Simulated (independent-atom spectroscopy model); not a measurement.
Calculated for a thin film: kinematic factor at the mean atomic weight, Rutherford cross section in the laboratory frame with L'Ecuyer screening, area = atoms × cross section. Energy loss, isotope splitting and nuclear resonances are left out, resolution is ideal, and atoms about as light as the ion give no peak. Conditions: 2 MeV ⁴He ions, scattering angle 150°.

Question: Which composition gives this spectrum?

```
energy (keV)  relative intensity
        1638                53.8
        1686                35.7
        1730               100.0
```

In this model the signal per atom, relative to the largest, is 0.538 for the peak at 1638, 0.714 for the peak at 1686, 1.00 for the peak at 1730.

A. SrAs₂Rh₂
B. Sr₂AsRh₂
C. SrAs₄Rh₆
D. Sr₂As₃Rh₃

Answer: A. Assignments: 1638 As, 1686 Sr, 1730 Rh. Intensity over signal per atom gives As 53.8/0.538 ≈ 100, Sr 35.7/0.714 ≈ 50, Rh 100.0/1.00 ≈ 100, in the ratio 2 : 1 : 2.
